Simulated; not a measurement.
Ba2Tl5V3O12 (C2) at 3 levels of theory

One geometry, relaxed with PBE; plane waves with PAW potentials, scalar-relativistic. No spin polarisation. +U rows take U_eff V 3.25 eV on the d shells. Gaps are the least over mesh and band path; pressure is positive in compression.

```cif
data_structure
_symmetry_space_group_name_H-M 'C2'
_symmetry_Int_Tables_number 5
_cell_length_a 12.9802
_cell_length_b 13.3538
_cell_length_c 6.0793
_cell_angle_alpha 90.000
_cell_angle_beta 109.303
_cell_angle_gamma 90.000
_cell_volume 994.53
loop_
_atom_site_label
_atom_site_type_symbol
_atom_site_symmetry_multiplicity
_atom_site_Wyckoff_symbol
_atom_site_fract_x
_atom_site_fract_y
_atom_site_fract_z
_atom_site_occupancy
Ba1 Ba 2 a 0.50000 0.02083 0.00000 1
Ba2 Ba 2 a 0.50000 0.70736 0.00000 1
V1 V 4 c 0.80149 0.14455 0.25735 1
V2 V 2 b 0.50000 0.92558 0.50000 1
Tl1 Tl 4 c 0.67732 0.17897 0.63726 1
Tl2 Tl 2 b 0.50000 0.48492 0.50000 1
Tl3 Tl 4 c 0.21821 0.90856 0.21892 1
O1 O 4 c 0.13358 0.12967 0.44275 1
O2 O 4 c 0.60197 0.00479 0.67706 1
O3 O 4 c 0.67077 0.75744 0.84635 1
O4 O 4 c 0.66240 0.13704 0.20594 1
O5 O 4 c 0.55197 0.86431 0.31356 1
O6 O 4 c 0.14783 0.05532 0.88601 1
```

| level | cutoff (eV) | k mesh | gap (eV) | pressure (GPa) |
| --- | --- | --- | --- | --- |
| PBE | 420 | 4×4×4 | 2.90 | 0.0 |
| r2SCAN | 500 | 4×4×4 | 3.24 | -2.1 |
| PBE+U | 420 | 4×4×4 | 2.92 | 0.2 |

Spin-orbit coupling matters for the bands of heavy elements and is left out.

It was reached by relaxing an invented guess, and it needn't be the stable form of this composition.

Wall-clock times with 22 atoms in the input, where recorded: PBE cell relaxation, 1.7 min; PBE single point (2 runs), 14 s to 7.1 min each; PBE+U single point, 7.6 min; r2SCAN single point, 12 min. They ran on 5 threads of Arm Neoverse V2. Launch command: `dft run input.yaml --threads 5 --pin off --max-ram 17920MiB --backend cpu --events-out ev --progress --plain --runs-dir out`. This isn't a like-for-like benchmark. The hosts were shared, and the program was a development build.
